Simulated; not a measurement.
# Relaxing an invented Sc3Ga2 structure

Method: DFT PBE, scalar-relativistic, plane waves, PAW. Cutoff 420 eV, Gaussian smearing, Γ-centred meshes. Cell and atoms relax first on a coarse mesh and then on a finer one. In between, the cell is made exact in the group found at 0.06 Å. In metals the finer mesh still leaves noise of several meV/atom or more. The steps can't lower the symmetry of their start. No spin polarisation in the relaxation; trial moments died out in a coarse test.

The guess for Sc3Ga2 was made by a generator: random cell by space group and Wyckoff sites (Pm-3m, No. 221). Its size is a rough estimate.

Space group Pm-3m (No. 221). a = 4.829 Å, b = 4.829 Å, c = 4.829 Å, α = 90.00°, β = 90.00°, γ = 90.00°
| atom | site | symmetry | x | y | z |
| --- | --- | --- | --- | --- | --- |
| Sc | 3d | 4/mm.m | 0.5000 | 0.0000 | 0.0000 |
| Ga | 1b | m-3m | 0.5000 | 0.5000 | 0.5000 |
| Ga | 1a | m-3m | 0.0000 | 0.0000 | 0.0000 |

Formation energies are uncorrected and refer to the elements' standard structures at the same level.

Q: Describe the relaxed structure.

A: The symmetry stays Pm-3m (No. 221). The volume per atom grows by 13.4 %, from 22.5 to 25.5 Å³. The shortest distance goes from 2.41 Å (Sc–Ga) to 2.52 Å (Sc–Ga). Conventional cell: a = 5.035 Å. Sc has 2 Ga at 2.52 Å, 4 Ga at 3.56 Å and 8 Sc at 3.56 Å; Ga on its first site has 12 Sc at 3.56 Å; around Ga on its second site lie 6 Sc at 2.52 Å.

```
CELL_PARAMETERS angstrom
5.03518 0.00000 0.00000
0.00000 5.03518 0.00000
0.00000 0.00000 5.03518
ATOMIC_POSITIONS crystal
Sc 0.50000 0.00000 0.00000
Sc 0.00000 0.50000 0.00000
Sc 0.00000 0.00000 0.50000
Ga 0.50000 0.50000 0.50000
Ga 0.00000 0.00000 0.00000
```

Q: Give its energy and gap.

A: The formation energy is +0.04 eV/atom. The gap on the 8×8×8 mesh of the 5-atom cell is 0 eV (a metal).

The separate elements lie lower, so it is unstable against them.

The last run used Gaussian smearing of 0.10 eV. Symmetry constrained the relaxation, so the result can be a saddle point. Another cell of Sc3Ga2 relaxed alike, in P-3m1, lies 0.42 eV/atom lower, so this cell isn't the stable form at this level.

Wall time of the runs with 5 atoms in the input, where recorded: PBE single point (2 runs), 6.6 to 30 s each; PBE cell relaxation (3 runs), 33 s to 3.9 min each. They ran on one thread of Intel Xeon at 2.5 GHz (Skylake/Cascade Lake). Launch command: `dft run input.yaml --threads 1 --pin off --max-ram 2560MiB --backend cpu --events-out ev --progress --plain --runs-dir out`. This isn't a like-for-like benchmark. The hosts were shared with other jobs. The program was a development build.
